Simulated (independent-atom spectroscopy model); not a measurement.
Ion backscattering of Cs₃Sc₂Cl₉

Material: Cs₃Sc₂Cl₉, density 3.117 g/cm³ (from a DFT-relaxed cell). Calculated for a thin film: kinematic factor at the mean atomic weight, Rutherford cross section in the laboratory frame with L'Ecuyer screening, area = atoms × cross section. Energy loss, isotope splitting and nuclear resonances are left out, resolution is ideal, and atoms about as light as the ion give no peak.

Conditions: 1 MeV ⁴He ions, scattering angle 160°.

```tsv
energy (keV)	assignment	relative intensity	kinematic factor	cross section (b/sr)
644	Cl	28.5	0.6441	1.55
707	Sc	9.7	0.7073	2.38
890	Cs	100.0	0.8897	16.3
```

Task: How do the shares of the listed intensity compare with the atomic fractions?

Result: Cs: 72.3 % of the intensity, 21.4 % of the atoms; Cl: 20.6 % of the intensity, 64.3 % of the atoms; Sc: 7.0 % of the intensity, 14.3 % of the atoms. The Rutherford cross section grows roughly as Z².
